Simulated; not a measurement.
Sr3Sn2O7 in space group I4/mmm (No. 139; Pearson symbol tI24) at seven volumes, the unnamed program at the PBE level (PAW), shape and atoms relaxed at each. One row is withheld.

| V (Å³/atom) | P (GPa) | gap on the k-mesh (eV) |
|---|---|---|
| 13.366 | 14.24 | 2.89 |
| 13.806 | 8.67 | 2.54 |
| 14.247 | ? | ? |
| 14.688 | 0.00 | 1.92 |
| 15.128 | -3.33 | 1.65 |
| 15.569 | -6.11 | 1.40 |
| 16.010 | -8.43 | 1.18 |

Q: Fit the shown pressures and predict the withheld one.

A: Third-order Birch–Murnaghan: P = (3/2)B₀(x^(7/2) − x^(5/2))[1 + (3/4)(B′ − 4)(x − 1)] with x = (V₀/V)^(2/3). Least squares on the six rows gives V₀ = 14.688 Å³/atom, B₀ = 120.4 GPa, B′ = 4.81. At V = 14.247, x = 1.0205 and P = 3.95 GPa. The run itself gave 3.96 GPa.

Q: Do the same for the gap.

A: A parabola in y = ln(V/V₀) gives E_g = 1.92 + (-9.4)y + (9)y² eV; at y = -0.0305 that is 2.22 eV. The run gave 2.21 eV.

A made-up cell: these elements were put on the sites of a structure type; neither database checked (COD, Materials Project) lists it. COD files the formula under space group No. 63. Its standing as an ambient phase is unchecked. The PBE relaxation kept the symmetry of its start; its stability against distortions is not shown here. Scalar-relativistic: spin–orbit coupling is off unless named, which matters more the heavier the elements.

Potentials: the earlier of the program's two PAW sets.
